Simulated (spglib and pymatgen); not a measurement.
## RbSrCO3F: one structure

An unreduced description of a crystal follows.

```
CELL_PARAMETERS angstrom
     -3.88489    -3.70256    -0.29597
      7.21468     0.17726     0.69048
     -2.38817    -1.75389     4.48435
ATOMIC_POSITIONS crystal
  C  0.65345 0.41278 0.61434
  F  0.82012 0.91278 0.28100
  O  0.37342 0.41278 0.75436
  O  0.79347 0.41278 0.75436
  O  0.79347 0.41278 0.33430
  Rb 0.48679 0.91278 0.94767
  Sr 0.32012 0.41278 0.28100
```

Task: Find the space group, the conventional cell and the occupied Wyckoff positions.

Result: Hexagonal, point group -6m2, Pearson symbol hP7; the primitive cell holds 7 atoms. Sites, in one of the equivalent choices of origin:

Space group P-6m2 (No. 187); a = 5.3748 Å, b = 5.3748 Å, c = 4.8653 Å, α = 90.00°, β = 90.00°, γ = 120.00°

| atom | site | symmetry | x | y | z |
|---|---|---|---|---|---|
| Rb | 1e | -6m2 | 0.6667 | 0.3333 | 0.0000 |
| Sr | 1b | -6m2 | 0.0000 | 0.0000 | 0.5000 |
| C | 1d | -6m2 | 0.3333 | 0.6667 | 0.5000 |
| O | 3k | mm2 | 0.0533 | 0.5266 | 0.5000 |
| F | 1a | -6m2 | 0.0000 | 0.0000 | 0.0000 |

Coordinates from mp-863745 of the Materials Project (computed, not measured). Analysis: spglib and pymatgen, 0.01 Å.
